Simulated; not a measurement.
Mg2TeS, ordered on the zincblende lattice (R3m) with 4 atoms a cell was put through the program (plane waves). The cell was relaxed beforehand with r2SCAN.

Structure:
```
CELL_PARAMETERS angstrom
2.13748 1.23407 7.04217
-2.13748 1.23407 7.04217
0.00000 -2.46815 7.04217
ATOMIC_POSITIONS crystal
S 0.99892 0.99892 0.99892
Te 0.50217 0.50217 0.50217
Mg 0.63414 0.63414 0.63414
Mg 0.11477 0.11477 0.11477
```

The log, with set-up remarks and timings taken out:
```
Functional definition: r2SCAN
Crystal: 4 atoms, lattice volume = 111.455 Å³
Basis set: ecut = 500 eV, 2839 PW (Γ)
Bands: 26, of which v1, the nominal top of the filled ones, is band 21 counted from 1 (20 counted from 0)
Symmetry: 6 space group operations
Space group: R3m (ITA 160)
k-points: 13 of 64 (time reversal used)
preconditioner: auto → Resta (q_TF=auto, 2.319 Å⁻¹)  ε∞=3.1  [insulator: Δε(μ)=2.158 eV  ℏωp=14.1 eV]
SCF 1 converged in 6 iterations: F = -11758.558260 eV  dr2 = 7.46e-8
SCF converged after 6 iterations
Free energy (F): -11758.558260 eV
Fermi energy:    4.571836 eV
--- Band table (eV; the first three rows and the last of 13) ---
  k-point 0: bands = […, 0.3822, 2.5353, 2.5353, 3.5408, 4.5718, 4.5718, 6.6605, 9.0443, 10.6529, 10.6529, …]
  k-point 1: bands = […, 0.8320, 1.4376, 2.3160, 2.6186, 3.2588, 4.0882, 8.0836, 9.2077, 9.9434, 10.8235, …]
  k-point 2: bands = […, 0.5832, 1.1778, 1.8506, 2.1219, 2.5713, 3.6994, 8.2207, 8.7787, 9.7577, 10.6572, …]
  k-point 12: bands = […, 1.4905, 1.8330, 2.5442, 2.5442, 4.5345, 4.5345, 7.8455, 9.2989, 10.0962, 10.9898, …]
--- G₀W₀: contour deformation, 6 samples at zero and on the imaginary axis and 1 off it, 64 q-points, 181 empty bands' worth ---
    ik  band        ε_KS         Σx   Σc(E_QP)       V_xc       Z   E_QP_lin       E_QP  E_QP is
     0    20      4.5718   -16.1197     1.4326   -13.9916  0.7944     3.8703     3.8763  root
     0    21      4.5718   -16.1197     1.4326   -13.9916  0.7944     3.8703     3.8763  root
     0    22      6.6605    -5.8937    -3.2355    -9.3408  0.8174     6.8726     6.8721  root
     0    23      9.0443    -6.2316    -3.5675   -10.1100  0.8142     9.3564     9.3553  root
     1    20      3.2588   -16.3430     1.7982   -13.8253  0.7821     2.5321     2.5393  root
     1    21      4.0882   -15.7945     1.5377   -13.5169  0.7906     3.3410     3.3483  root
     1    22      8.0836    -5.9799    -3.4249    -9.7249  0.8072     8.4049     8.4037  root
     1    23      9.2077    -4.7488    -3.5127    -8.5423  0.8096     9.4896     9.4886  root
     2    20      2.5713   -14.8876     1.7683   -12.2909  0.7803     1.7318     1.7430  root
     2    21      3.6994   -15.6524     1.6519   -13.2250  0.7868     2.9154     2.9240  root
     2    22      8.2207    -4.2835    -3.4709    -8.0446  0.8108     8.5120     8.5109  root
     2    23      8.7787    -4.4991    -3.4113    -8.1781  0.8125     9.0473     9.0464  root
     3    20      3.4246   -16.4789     1.7696   -14.0047  0.7831     2.7133     2.7200  root
     3    21      4.1486   -15.9247     1.5328   -13.6640  0.7909     3.4138     3.4208  root
     3    22      7.9135    -5.7083    -3.3926    -9.4056  0.8107     8.2192     8.2181  root
     3    23      8.8353    -4.8096    -3.4729    -8.5538  0.8117     9.1074     9.1065  root
     6    20      3.3562   -16.1739     1.7016   -13.7489  0.7851     2.6257     2.6329  root
     6    21      3.8258   -15.9146     1.6385   -13.5246  0.7875     3.0666     3.0744  root
     6    22      7.2280    -4.0511    -3.2034    -7.4724  0.8190     7.4464     7.4459  root
     6    23      8.3291    -5.4440    -3.4259    -9.1957  0.8152     8.6562     8.6550  root
     7    20      4.5531   -16.0857     1.4339   -13.9532  0.7943     3.8485     3.8545  root
     7    21      4.5531   -16.0857     1.4339   -13.9532  0.7943     3.8485     3.8545  root
     7    22      7.2693    -6.1737    -3.2970    -9.7377  0.8128     7.5371     7.5363  root
     7    23      9.1570    -6.4134    -3.5841   -10.3047  0.8124     9.4652     9.4641  root
     8    20      3.0907   -15.9668     1.8376   -13.3647  0.7803     2.3174     2.3262  root
     8    21      4.0853   -15.8090     1.5396   -13.5294  0.7905     3.3381     3.3454  root
     8    22      8.3225    -5.3690    -3.4407    -9.1038  0.8075     8.6176     8.6165  root
     8    23      9.3849    -5.2177    -3.6289    -9.2647  0.8070     9.8054     9.8031  root
    10    20      3.0531   -15.6678     1.8204   -13.0665  0.7802     2.2627     2.2722  root
    10    21      4.1456   -15.9388     1.5347   -13.6762  0.7908     3.4108     3.4178  root
    10    22      8.2761    -4.9125    -3.4307    -8.6309  0.8099     8.5649     8.5638  root
    10    23      8.9725    -5.6744    -3.5466    -9.5648  0.8074     9.3180     9.3165  root
    11    20      2.8253   -15.1354     1.8268   -12.4861  0.7786     1.9916     2.0029  root
    11    21      3.1499   -15.7049     1.7143   -13.2265  0.7840     2.3774     2.3859  root
    11    22      8.2473    -4.5388    -3.3689    -8.1700  0.8123     8.5104     8.5096  root
    11    23      8.6279    -4.4345    -3.4179    -8.1380  0.8139     8.9146     8.9136  root
  […]
```

The points are ik 0 = (0, 0, 0) (Γ), ik 1 = (0, 0, 1/4), ik 2 = (0, 0, -1/2), ik 3 = (0, 1/4, 1/4), ik 6 = (0, -1/2, -1/2), ik 7 = (1/4, 1/4, 1/4), ik 8 = (1/4, 1/4, -1/2), ik 10 = (1/4, -1/2, -1/2), ik 11 = (1/4, -1/2, -1/4), ik 12 = (-1/2, -1/2, -1/2); band 21 is the last filled one.

Question: What input produced it? Give the YAML.

Answer:
```yaml
crystal:
  # lattice and atoms as above
kpoints:
  mp_grid: { grid: [4, 4, 4] }
hamiltonian:
  xc: r2scan
scf:
  occupations: { method: fixed }
gw:
  n_empty_bands: 181
  ecut_chi: 80
  qp_bands: [v2, c2]
  qp_kpoints: band_edges
  screening: { model: contour_deformation }
```
The quasiparticle table needs the gw block. This is the file that was run; thresholds and some counts can't be read off the log exactly.

Run as `dft run input.yaml --threads 2 --pin off --max-ram 3686MiB --backend cpu --events-out ev --progress --plain --runs-dir out`. It took 3.7 min on 2 threads of Arm Neoverse V1, with other jobs on the host; peak host memory 1.3 GiB.

No spin polarisation. The prototype was imposed, so other structures may be more stable.

No spin-orbit coupling is included; it can move band edges with weight on the heavy atoms by tenths of an eV.
